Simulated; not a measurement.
## Li2S: rattling a relaxed structure


Level of theory: DFT PBE, scalar-relativistic, plane waves, PAW. Plane waves to 420 eV, a k mesh through Γ of 8×8×8 on the computed 3-atom cell and Gaussian smearing (0.02 eV); no spin polarisation.

The cell below (3 atoms, space group Fm-3m (No. 225)) is relaxed within its symmetry.

```
Li S
1.0
     0.00000    2.85284    2.85284
     2.85284    0.00000    2.85284
     2.85284    2.85284    0.00000
Li S
2 1
Direct
  0.75000 0.75000 0.75000
  0.25000 0.25000 0.25000
  0.00000 0.00000 0.00000
```

For the test a repeat of it with 6 atoms (edges 4.03, 4.03, 6.99 Å) was strained at random (σ = 1.5 % a component), the atoms were moved at random (σ = 0.15 Å), and all was relaxed again on a coarse 6×6×6 mesh (in the run’s order of axes) with 0.10 eV smearing, with no symmetry imposed.

Question: Does it come back?

Answer: It returns, within 1 meV/atom of the unmoved cell on that mesh and with the same symmetry when read at 0.1 Å. No instability shows in this cell; modes of other wave vectors, which need another repeat, aren't tested.

Wall time of the runs, where recorded: PBE single point (6 atoms), 3.8 s; PBE cell relaxation (2 runs, 3 to 6 atoms), 6.2 to 92 s each. They ran on one thread of Arm Neoverse V2. Each time covers all that its run computed. The hosts were shared, so the times are rough. The program was a development build.
